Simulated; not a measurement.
This input for AcAs (zincblende structure) was spoiled on purpose:

```yaml
crystal:
  lattice:
    - [0.0, 3.5215233881, 3.5215233881]
    - [3.5215233881, 0.0, 3.5215233881]
    - [3.5215233881, 3.5215233881, 0.0]
  atoms:
    - { symbol: Ac, position: [0.0, 0.0, 0.0] }
    - { symbol: As, position: [0.25, 0.25, 0.25] }
basis:
  ecutwfc: 600
  ecutrho_ratio: 5
kpoints:
  mp_grid: { grid: [6, 6, 6] }
hamiltonian:
  xc: r2scan
scf:
  occupations: { method: gaussian, width: 0.05 }
  max_iter: 1
output:
  forces: true
  stress: true
```

Launched as:
```sh
dft run input.yaml --threads 2 --pin off --max-ram 3072MiB --backend cpu --events-out ev --progress --plain --runs-dir out
```

**Question.** What is wrong with it?

**Answer.** Too few SCF iterations. Against the sound input: scf.max_iter: 1.

What the program printed:

```
SCF iter   1: F=—  HF=-20910.141630 eV  |F-HF|=—  |Δ(HF+E_count)|=         —  Δρ=3.62e-2  dr2=1.46e0  dr2_τ=7.19e-3  ethr=3.10e-3  ⟨swp⟩=1.0  Hψ=2686  notcnv=0
```

```
Error: did not converge after 1 iterations: dr2 = 1.46e0 (threshold 1.00e-7), under the density mixer `msr1`, which `scf.mixing.algorithm: auto` chose by the deck's other keys (type `scf.mixing.algorithm: msr1` to keep it); raise `scf.max_iter`, which need not help a stalled SCF, or adjust the mixing (`scf.mixing`) or, under a smearing, its width (`scf.occupations.width`, in either direction: another width is another result); this SCF holds its density and magnetisation to the symmetry operations that it keeps, and cannot end on a state that breaks one of them: if the state sought breaks one, re-run with `crystal.symmetry.detect: false`, without `crystal.symmetry.time_reversal: true`, on a non-collinear deck whose state breaks time reversal, with `crystal.symmetry.time_reversal: false` beside it (there exact exchange or a DFT+U term alone can polarise the run; a magnetic state wants starting …
```

The run ended without convergence. Cost: 1.6 s on 2 threads of Arm Neoverse V2, on a shared host, peak memory 0.66 GiB. The run before the change (r²SCAN, 600 eV, 6×6×6 mesh) gave:

| run | P (GPa) | gap on the mesh (eV) | cell moment (μB) | largest force component (eV/Å) |
| --- | --- | --- | --- | --- |
| sound | 0.0 | 1.49 | – | 0.000 |

This is a trial structure made by placing the elements on a prototype's sites, so it needn't be the stable form.

Of that run: Semilocal functionals underestimate band gaps, commonly by a third or more.
